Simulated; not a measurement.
# LDA, PBE, PBEsol and r²SCAN on YbAs

```
CELL_PARAMETERS angstrom
0.00000 2.98510 2.98510
2.98510 0.00000 2.98510
2.98510 2.98510 0.00000
ATOMIC_POSITIONS crystal
Yb 0.50000 0.50000 0.50000
As 0.00000 0.00000 0.00000
```

Atoms are numbered in the order listed.

The conventional cell has a = 5.970 Å, b = 5.970 Å, c = 5.970 Å, α = 90.00°, β = 90.00°, γ = 90.00°. Yb (atom 1) has 6 As at 2.99 Å as nearest neighbours. As (atom 2) has 6 Yb at 2.99 Å as nearest neighbours.

The cell is the one relaxed in the Materials Project (mp-600), not relaxed further here; entries there can be hypothetical.

Semilocal functionals without a Hubbard term describe localised f shells poorly; where the shell is localised, the real material differs.

No spin–orbit coupling, which matters for the heavy atoms here.

One fixed cell is solved with several functionals by frozen-core PAW, scalar-relativistically. A positive pressure means that the functional wants a larger cell.

The PAW files were made with PBE; their cores are remade for each functional.


Cutoffs: r²SCAN 500 eV, LDA 420 eV, PBEsol 420 eV, PBE 420 eV.

Problem. One of the runs gave P (GPa) = -8.74, lowest level at Γ above −25 eV, from the valence-band top or, without a gap, the Fermi level (eV) = -23.30. Which setting was it?
A. PBEsol
B. r²SCAN
C. LDA
D. PBE

Solution. C. The full set:
| setting | P (GPa) | lowest level at Γ above −25 eV, from the valence-band top or, without a gap, the Fermi level (eV) |
| --- | --- | --- |
| r²SCAN | -5.25 | -24.31 |
| LDA | -8.74 | -23.30 |
| PBEsol | -6.78 | -23.31 |
| PBE | -4.02 | -23.34 |

Timing: 4 timed runs behind this (inputs of 2 atoms) took 8.5 to 29 s of wall time each, on one thread (processor not recorded). The program was a development build.
